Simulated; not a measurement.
## Computed properties of HfN

HfN:
```yaml
crystal:
  lattice:
    - [3.12752, 0.00000, 0.00000]
    - [-1.56376, 2.70851, 0.00000]
    - [0.00000, 0.00000, 5.39105]
  atoms:
    - { symbol: Hf, position: [0.66667, 0.33333, 0.75000] }
    - { symbol: Hf, position: [0.33333, 0.66667, 0.25000] }
    - { symbol: N, position: [0.00000, 0.00000, 0.00000] }
    - { symbol: N, position: [0.00000, 0.00000, 0.50000] }
```

Space group P6_3/mmc (No. 194), NiAs type; conventional cell a = 3.1275 Å, b = 3.1275 Å, c = 5.3910 Å, α = 90.00°, β = 90.00°, γ = 120.00°.

Method: DFT-PBEsol with PAW potentials. Structure relaxed to zero pressure with the same functional. Other levels are named where they apply.

**Cell and energy**

```json
{
 "volume_per_atom": "11.42 Å³",
 "density": "14.00 g/cm³",
 "Formation energy from the elements (no fitted shifts)": "-1.85 eV/atom"
}
```

**Electronic structure**

```json
{
 "electronic_character": "metallic (no gap)",
 "Density of states at the Fermi level": "0.24 states/eV per atom (mean over ±0.08 eV)",
 "Gap with spin–orbit coupling": "none (metallic)"
}
```

**Mechanics**

```json
{
 "Bulk modulus (Birch–Murnaghan fit)": "279 GPa",
 "Pressure derivative B′": "4.2",
 "Elastic constants (relaxed ions, GPa)": "C11 = 546, C12 = 152, C13 = 136, C33 = 570, C44 = 135",
 "mechanical_stability": "stable (all eigenvalues of C positive)",
 "hill_bulk_and_shear_moduli": "279 and 173 GPa",
 "Young's modulus": "429 GPa",
 "Poisson's ratio": "0.24",
 "debye_temperature_from_the_elastic_constants": "515 K"
}
```

**Phonons**

```json
{
  "highest_zone_centre_frequency": "662 cm⁻¹",
  "zone_centre_stability": "no imaginary mode at Γ"
}
```

The workflow started from a Materials Project entry (that database holds measured and hypothetical structures alike); the Crystallography Open Database copy checked does not list it. It is not the phase usual at ambient conditions (space group No. 225). The cell was relaxed with PBEsol under the symmetry of its start. The run is not spin-polarised. As this level gives no gap, shear constants depend on the k-mesh and smearing (Fermi–Dirac, 0.1 eV here). As this level gives no gap, phonon frequencies hold no LO–TO term and depend on the k-mesh and smearing (Fermi–Dirac, 0.1 eV here). The references are the lowest solids computed at this level, not always the standard phases (solids in place of the gases). Scalar-relativistic: spin–orbit coupling is off unless named, which matters more the heavier the elements.

Potentials: the later of the program's two PAW sets.
